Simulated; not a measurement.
Formation energies at 0 K from DFT-r²SCAN with PAW potentials, against the elements in the same set-up, with no fitted corrections:

```
phase                                        ΔH_f (eV/atom)
-------------------------------------------  --------------
SiGe3, P-4m2 (Si on 1a, Ge on 2g, Ge on 1c)           0.008
Si3Ge, P-4m2 (Si on 2g, Si on 1a, Ge on 1c)           0.008
```

**Question.** Is SiGe, I-4m2 (Pearson symbol tI20) stable against these phases and the elements? Estimate its formation energy too.

**Answer.** Its ΔH_f is 0.008 eV/atom. The lowest competing mixture is 0.50 Ge + 0.50 Si (fractions of atoms) at 0.000 eV/atom, so it lies 8 meV/atom above it and would decompose. The full set behind this holds at least three quarters of the ordered compounds of these elements in the selection from the Crystallography Open Database that was checked; others could change the result.

Typed or built starts, not in the databases checked: SiGe, I-4m2 (Pearson symbol tI20); SiGe3, P-4m2 (Si on 1a, Ge on 2g, Ge on 1c); Si3Ge, P-4m2 (Si on 2g, Si on 1a, Ge on 1c). All cells were relaxed under the symmetry of their starts (and spin orders); stability against distortions was not tested throughout. Spin–orbit coupling is left out wherever it is not named.

Potentials: the earlier of the program's two PAW sets.

Formation energies count from the lowest solids of the elements computed at the same level, not from gases.
